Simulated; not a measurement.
**Is this InAs₃ stable against decomposition?**

The calculation used DFT PBE, scalar-relativistic, plane waves, PAW. All cells share a 420 eV cutoff and Γ-centred k meshes spaced at most about 0.3 Å⁻¹ (about 0.25 or finer for metals, 2π included). No spin polarisation.

Energies over the elements count from the elements' standard structures at the same level, with no fitted energy shifts.

All energies are static (0 K, no zero-point motion). The reference form of As is held partly by dispersion forces, which this level lacks.

The competitors are the elements and 2 reference phases of this chemical system (from databases or known types: In3As, InAs), relaxed at the same level; other known phases may be missing.

The candidate was reached from: random cell.

```cif
data_structure
_symmetry_space_group_name_H-M 'P6/mmm'
_symmetry_Int_Tables_number 191
_cell_length_a 2.9776
_cell_length_b 2.9776
_cell_length_c 11.2927
_cell_angle_alpha 90.000
_cell_angle_beta 90.000
_cell_angle_gamma 120.000
_cell_volume 86.71
loop_
_atom_site_label
_atom_site_type_symbol
_atom_site_symmetry_multiplicity
_atom_site_Wyckoff_symbol
_atom_site_fract_x
_atom_site_fract_y
_atom_site_fract_z
_atom_site_occupancy
In1 In 1 b 0.00000 0.00000 0.50000 1
As1 As 2 e 0.00000 0.00000 0.75752 1
As2 As 1 a 0.00000 0.00000 0.00000 1
```

The lowest competing mixture at this composition:

```
phase      space group             source  share of atoms  ΔE_f (eV/atom)
   As                -            element          0.5000         -0.0005
 InAs  F-43m (No. 216)  Materials Project          0.5000          -0.244
```

The lowest database cell of As (-0.0005) lies slightly below the reference, hence the non-zero entry.

Question: What are the hull's energy here, the candidate's formation energy and its margin?

Answer: The hull lies at -0.122 eV/atom, the weighted sum of the last column. The candidate has 0.245 eV/atom, which is 0.37 eV/atom above it. The candidate matches no cell in the subsets of the Crystallography Open Database and the Materials Project at hand. The margin is far too high for a likely synthesis.
